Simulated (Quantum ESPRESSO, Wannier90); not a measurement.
# Wannierisation of SiO₂ (Fd-3m)

Materials Project entry mp-8352; symmetrised, unrelaxed at this level. COD (Crystallography Open Database) has the formula in 34 space groups, this one among them (matched by group alone). Computed values, not measurements, from PBEsol: Quantum ESPRESSO (norm-conserving PseudoDojo potentials, cutoff 68 Ry, no spin polarisation, no spin-orbit coupling) on a Γ-centred 6×6×6 mesh, then Wannier90. Density: 8×8×8 mesh, cold smearing 0.01 Ry.

```
begin unit_cell_cart
ang
    0.0000000000    3.6993650000    3.6993650000
    3.6993650000    0.0000000000    3.6993650000
    3.6993650000    3.6993650000    0.0000000000
end unit_cell_cart
mp_grid = 6 6 6
```

Problem. Which shells of neighbouring k-points and which b-vectors and weights does Wannier90 pick for this cell and mesh?

Solution. 
```
 *---------------------------------- K-MESH ----------------------------------*
 +----------------------------------------------------------------------------+
 |                    Distance to Nearest-Neighbour Shells                    |
 |                    ------------------------------------                    |
 |          Shell             Distance (Ang^-1)          Multiplicity         |
 |          -----             -----------------          ------------         |
 |             1                   0.245150                      8            |
 |             2                   0.283075                      6            |
 |             3                   0.400328                     12            |
 |             4                   0.469427                     24            |
 |             5                   0.490300                      8            |
 |             6                   0.566150                      6            |
 |             7                   0.616948                     24            |
 |             8                   0.632975                     24            |
       ... (lines left out)
 +----------------------------------------------------------------------------+
 | The b-vectors are chosen automatically                                     |
 | The following shells are used:                       1                     |
 +----------------------------------------------------------------------------+
 |                        Shell   # Nearest-Neighbours                        |
 |                        -----   --------------------                        |
 |                          1               8                                 |
 +----------------------------------------------------------------------------+
 | Completeness relation is fully satisfied [Eq. (B1), PRB 56, 12847 (1997)]  |
 +----------------------------------------------------------------------------+
 |                  b_k Vectors (Ang^-1) and Weights (Ang^2)                  |
 |                  ----------------------------------------                  |
 |            No.         b_k(x)      b_k(y)      b_k(z)        w_b           |
 |            ---        --------------------------------     --------        |
 |             1         0.141537    0.141537   -0.141537     6.239749        |
 |             2         0.141537   -0.141537    0.141537     6.239749        |
 |             3        -0.141537    0.141537    0.141537     6.239749        |
 |             4         0.141537    0.141537    0.141537     6.239749        |
 |             5        -0.141537   -0.141537    0.141537     6.239749        |
 |             6        -0.141537    0.141537   -0.141537     6.239749        |
 |             7         0.141537   -0.141537   -0.141537     6.239749        |
 |             8        -0.141537   -0.141537   -0.141537     6.239749        |
```
